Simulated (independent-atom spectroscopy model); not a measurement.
## X-ray reflectivity of Si / MgO / In₂O₃ / InP

Calculated: specular X-ray reflectivity by Parratt recursion with Névot-Croce roughness and Henke factors; no beam divergence or background; θ is the grazing angle of incidence, not 2θ. Photon energy 6930.3 eV; layers from the top.

| layer | density (g/cm³) | thickness (nm) | roughness of its top (nm) |
| --- | --- | --- | --- |
| Si | 2.29 | 31.6 | 0.82 |
| MgO | 3.19 | 10.3 | 0.29 |
| In₂O₃ | 6.37 | 27.5 | 0.45 |
| InP | 4.81 | substrate | 0.65 |

```tsv
θ (°)	log₁₀ R
0.07	-0.01
0.09	-0.01
0.11	-0.01
0.13	-0.02
0.15	-0.02
0.17	-0.02
0.19	-0.03
0.21	-0.04
0.23	-0.05
0.25	-0.08
0.27	-0.25
0.29	-0.53
0.31	-0.17
0.33	-0.27
0.35	-0.48
0.37	-0.35
0.39	-0.51
0.41	-1.26
0.43	-1.45
0.45	-1.30
0.47	-1.28
0.49	-1.73
0.51	-2.16
0.53	-1.84
0.55	-1.77
0.57	-1.71
0.59	-1.87
0.61	-2.37
0.63	-2.36
0.65	-2.16
0.67	-2.25
0.69	-2.37
0.71	-2.55
0.73	-3.19
0.75	-3.01
0.77	-2.58
0.79	-2.68
0.81	-3.27
0.83	-4.15
0.85	-4.00
0.87	-3.54
0.89	-2.99
0.91	-2.86
0.93	-3.14
0.95	-3.67
0.97	-3.36
0.99	-3.17
1.01	-3.18
1.03	-3.19
1.05	-3.28
```

The reflectivity stays below one half from 0.35° on. Away from its ends the grid shows 8 minima deeper than 0.02 in log₁₀ R, and log₁₀ R is -3.3 at 1.05°. Above the critical angle this step would barely resolve the fastest fringes.
